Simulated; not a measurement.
Input file of a DFT run on ThP with the program:

```yaml
crystal:
  lattice:
    - [5.3588485567, 0.0, 0.0]
    - [0.0, 5.3588485567, 0.0]
    - [0.0, 0.0, 4.9019724445]
  atoms:
    - { symbol: Th, position: [0.5, 0.0, 0.1263490877] }
    - { symbol: Th, position: [0.0, 0.5, 0.8736509123] }
    - { symbol: P, position: [0.0, 0.0, 0.0] }
    - { symbol: P, position: [0.5, 0.5, 0.0] }
basis:
  ecutwfc: 420
  ecutrho_ratio: 4
kpoints:
  mp_grid: { grid: [4, 4, 4] }
hamiltonian:
  xc: lda
scf:
  occupations: { method: gaussian, width: 0.05 }
output:
  forces: true
  stress: true
  eigenvalues: true
relax:
  f_tol: 0.04
  max_steps: 40
  cell: { stress_tol: 0.4, fix: [volume] }
```

The start was a prototype's sites filled with these elements. The Crystallography Open Database lists the compound in space group Fm-3m (rock salt), so this is a trial structure.

Q: What will the run give?

A: Energy lowered by 20.0 meV/atom, pressure -4.4 GPa, gap on the mesh zero (metallic) (LDA, scalar-relativistic).

Output, machine lines left out:

```
Pseudopotentials: kind: paw
Pseudopotential: Th, paw, valence charge 12, recommended cutoff 420 eV (normal), Th.paw
Pseudopotential: P, paw, valence charge 5, recommended cutoff 420 eV (normal), P.paw
Crystal: 4 atoms, lattice volume = 140.771 Å³
Basis set: ecut = 420 eV, 2761 PW (Γ)
Bands: 21, of which v1, the nominal top of the filled ones, is band 17 counted from 1 (16 counted from 0)
Symmetry: 16 space group operations
Space group: P4/nmm (ITA 129), of the structure as read, at distance tolerance 5.2e-5 Å
k-points: 18 of 64
Initial density: superposition of atomic densities (neutral atoms: chi_scale 0, normalization atom), corrected by the library's trained network
Initial wavefunctions: pseudopotential atomic-orbital guess
Functional: x = slater, c = lda
```

SCF trace (energy estimate counted from the last row; the run made several SCF loops, for ionic steps, more bands or searches for a lower state, numbered loop.iteration):
| iteration | ΔE (eV) | density residual (eV) |
| --- | --- | --- |
| 1.1 | 0.060 | 7.45e-2 |
| 1.2 | 0.076 | 1.56e-2 |
| 1.3 | 0.080 | 9.56e-4 |
| 1.4 | 0.080 | 9.31e-5 |
| 1.5 | 0.080 | 1.02e-5 |
| 1.6 | 0.080 | 5.43e-7 |
| 1.7 | 0.080 | 1.36e-8 |
| 2.1 | 0.011 | 2.55e-1 |
| 2.2 | 0.059 | 4.64e-2 |
| 2.3 | 0.068 | 1.59e-3 |
| 2.4 | 0.068 | 7.73e-5 |
| 2.5 | 0.068 | 1.74e-5 |
| 2.6 | 0.068 | 9.80e-7 |
| … | … | … |
| 5.1 | 4.0e-06 | 1.37e-7 |
| 5.2 | 0.000 | 4.09e-8 |
| 5.3 | 0.000 | 2.74e-9 |
| 5.4 | 0.000 | 5.59e-10 |

```
SCF converged after 4 iterations
Free energy (F): -27198.709704 eV
E sigma→0 (E₀):  -27198.707160 eV
Entropy (-TS):   -0.005087 eV (-1.272 meV/atom)
Fermi energy:    8.279927 eV
--- Forces (eV/Å), atoms counted from 1 ---
  atom   1  Th     0.00000000     0.00000000    -0.01272384
  atom   2  Th     0.00000000     0.00000000     0.01272384
  atom   3  P      0.00000000     0.00000000     0.00000000
  atom   4  P      0.00000000     0.00000000     0.00000000
--- Stress (GPa, compression-positive) ---
       -4.320718       0.000000       0.000000
        0.000000      -4.320718       0.000000
        0.000000       0.000000      -4.451110
  P = ⅓ Tr σ = -4.3642 GPa (-43.642 kbar)
--- Relaxed structure (4 steps of the walk, 4 accepted, 1 SCFs on fresh bases) ---
  F+E_penalty+E_count = -27198.70970381 eV   max|allowed force component| = 1.272e-2 eV/Å   (the final SCF, on the basis selected at the relaxed cell)
  cell:  # Å, volume = 140.7712 Å³
    - [5.44457, 0.00000, 0.00000]
    - [0.00000, 5.44457, 0.00000]
    - [0.00000, 0.00000, 4.74883]
  atoms:
    - { symbol: Th, position: [0.5, 0.00000, 0.13906] }
    - { symbol: Th, position: [0.00000, 0.5, 0.86094] }
    - { symbol: P, position: [0.00000, 0.00000, 0.00000] }
    - { symbol: P, position: [0.5, 0.5, 0.00000] }
```

It took about 15 core-seconds on a shared host.

Absolute energies hang on the potentials; compare differences alone.

Scalar-relativistic only: spin–orbit splittings of the heavy atoms' levels are missing. The k-mesh is coarse, so small energy differences aren't converged.
